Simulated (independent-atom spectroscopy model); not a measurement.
# Microprobe k-ratios of TiSi₂

Material: TiSi₂, density 4.02 g/cm³ (nominal value). k-ratios are calculated against notional pure-element standards by Monte Carlo with 8000 tracks; absorption is included, secondary fluorescence is not, and H to Be give no line.

Beam 25 keV at normal incidence, take-off angle 40°.

```
 line  mass share (%)  k-ratio  k / mass fraction  escaping fraction  mean depth (nm)
Ti Kα            46.0    0.403               0.88               0.87             1000
Si Kα            54.0    0.425               0.79               0.59             1100
```

Run: 0.98 s of CPU time on 1 thread of Intel(R) Xeon(R) Processor @ 2.60GHz (shared host), peak memory 0.87 GiB. The time includes the standards where they had not yet been cached.
